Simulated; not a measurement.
# Tunnel barriers from complex bands

A short materials screen. The current through a thin insulator falls as exp(−2kd), with k the slowest decay constant of states in the gap.

The reference row is sapphire. The Fermi level is put at mid-gap. Of the planes computed for each crystal, the one with the slowest decay is listed. Wanted: the thickness for 8 decades of attenuation, and how many decades a 1.0 nm film gains over the reference.

Levels of theory (unnamed code with an older set of its potentials): plane, in the cell as filed, gap, decay constant k, slowest state: r²SCAN, complex band structure, on cells taken as filed or relaxed beforehand.

The figures follow from the printed values by these rules: decades per nm = 2k × 10 Å/ln 10 = 8.686 k; thickness = 8/(decades per nm); extra decades of a 1.0 nm film = 1.0 × (row − reference).

```tsv
crystal	plane, in the cell as filed	gap on the mesh (eV)	k at mid-gap (1/Å)	planes computed	slowest state	decades per nm	thickness (nm)	decades beyond the reference
Mg2NF (I4₁/amd, tI16)	(001)	2.92	0.249	3	at Γ	2.163	3.70	−1.3
Ba2CaMoO6 (Fm-3m, cF40)	(001)	2.33	0.315	3	at Γ	2.736	2.92	−0.7
sapphire (α-Al2O3), reference	(100)	6.76	0.394	1	at Γ	3.422	2.34	0.0
CaHCl (P4/nmm, tP6)	(001)	4.24	0.398	4	at Γ	3.457	2.31	0.0
CaClF (P4/nmm, tP6)	(100)	6.27	0.436	4	at Γ	3.787	2.11	0.4
```

Whether these are the forms stable at ambient conditions was not checked: Mg2NF (I4₁/amd, tI16); Ba2CaMoO6 (Fm-3m, cF40); CaHCl (P4/nmm, tP6); CaClF (P4/nmm, tP6). Cells under pressure at the level used (negative: too large): Ba2CaMoO6 (Fm-3m, cF40) −6 GPa, sapphire −7 GPa. Spin–orbit coupling is left out unless named; no shift is given for Ba2CaMoO6 (Fm-3m, cF40).

Worked for CaClF (P4/nmm, tP6):

- decades per nm: 8.686 × 0.436 = 3.787
- thickness: 8/3.787 = 2.11 nm
- decades beyond the reference: 1.0 × (3.787 − 3.422) = 0.4

Ranking by decades per nm, highest first: CaClF (P4/nmm, tP6) (3.787 ± 0.23), CaHCl (P4/nmm, tP6) (3.457 ± 0.21) ≈ sapphire (3.422 ± 0.21), Ba2CaMoO6 (Fm-3m, cF40) (2.736 ± 0.16), Mg2NF (I4₁/amd, tI16) (2.163 ± 0.13). The ± follows from allowances picked for this note (decay constant k 6 %), carried to first order and added in quadrature; ≈ joins neighbours closer than their two ± added in quadrature. At the edge of that rule, so that a last digit could turn the call: CaClF (P4/nmm, tP6) and CaHCl (P4/nmm, tP6). 1 of the 4 others clearly beat the reference on this figure.

The gaps are the functional's own, as a rule smaller than measured ones, and k shrinks with them; planes not computed could decay more slowly; interface matching and symmetry filtering by the electrodes are not included. Where several phases of a formula are at hand, those over 0.1 eV/atom above the lowest were not drawn (by r²SCAN where it compared them, else by the largest value; a layered or molecular lowest phase counts only with a dispersion term); other phases could lie lower still. Crystals of Pb, Bi, Tl or Hg, those whose gap spin–orbit coupling moves by over 0.3 eV, and those of Te, I or Sb with no such test at hand were not drawn. Each row is the phase named, which need not be the stable one under ambient conditions. Rows were sampled with a lean to familiar crystals, related or not, whatever their agreement with measurement; tables with many equal figures were not kept. Limits of the draw: gap over 1 eV, no layered crystals, primitive or conventional cells alone; no unfamiliar magnets, and cubic perovskites only if shown or known to be stable. As a rule kept out of such tables: 4f compounds, open-shell compounds run without a Hubbard term, cells found unstable in the tests at hand, cells close to a higher symmetry, and runs set to a pressure or over 12 % in volume from the crystal's fullest run.
